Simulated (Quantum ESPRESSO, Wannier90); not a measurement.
**Tight-binding from DFT: ZrS (P4/nmm)**

Structure: Materials Project mp-7859, symmetrised, not relaxed again. COD (Crystallography Open Database) has the formula in 2 space groups, this one among them (matched by group alone). Computed values, not measurements, from PBEsol: Quantum ESPRESSO (norm-conserving PseudoDojo potentials, cutoff 53 Ry, no spin polarisation, no spin-orbit coupling) on a Γ-centred 8×8×6 mesh, then Wannier90. Density: 8×8×6 mesh, cold smearing 0.01 Ry.

```
begin unit_cell_cart
ang
    3.5877400000    0.0000000000    0.0000000000
    0.0000000000    3.5877400000    0.0000000000
    0.0000000000    0.0000000000    5.5990700000
end unit_cell_cart
mp_grid = 8 8 6
```

### Question
Which shells of neighbouring k-points and which b-vectors and weights does Wannier90 pick for this cell and mesh?

### Answer
```
 *---------------------------------- K-MESH ----------------------------------*
 +----------------------------------------------------------------------------+
 |                    Distance to Nearest-Neighbour Shells                    |
 |                    ------------------------------------                    |
 |          Shell             Distance (Ang^-1)          Multiplicity         |
 |          -----             -----------------          ------------         |
 |             1                   0.187031                      2            |
 |             2                   0.218912                      4            |
 |             3                   0.287928                      8            |
 |             4                   0.309588                      4            |
 |             5                   0.361698                      8            |
 |             6                   0.374061                      2            |
 |             7                   0.433410                      8            |
 |             8                   0.437823                      4            |
       ... (lines left out)
 +----------------------------------------------------------------------------+
 | The b-vectors are chosen automatically                                     |
 | The following shells are used:                       1,  2                 |
 +----------------------------------------------------------------------------+
 |                        Shell   # Nearest-Neighbours                        |
 |                        -----   --------------------                        |
 |                          1               2                                 |
 |                          2               4                                 |
 +----------------------------------------------------------------------------+
 | Completeness relation is fully satisfied [Eq. (B1), PRB 56, 12847 (1997)]  |
 +----------------------------------------------------------------------------+
 |                  b_k Vectors (Ang^-1) and Weights (Ang^2)                  |
 |                  ----------------------------------------                  |
 |            No.         b_k(x)      b_k(y)      b_k(z)        w_b           |
 |            ---        --------------------------------     --------        |
 |             1         0.000000    0.000000    0.187031    14.293697        |
 |             2         0.000000    0.000000   -0.187031    14.293697        |
 |             3         0.000000    0.218912    0.000000    10.433552        |
 |             4         0.218912    0.000000    0.000000    10.433552        |
 |             5         0.000000   -0.218912    0.000000    10.433552        |
 |             6        -0.218912    0.000000    0.000000    10.433552        |
```
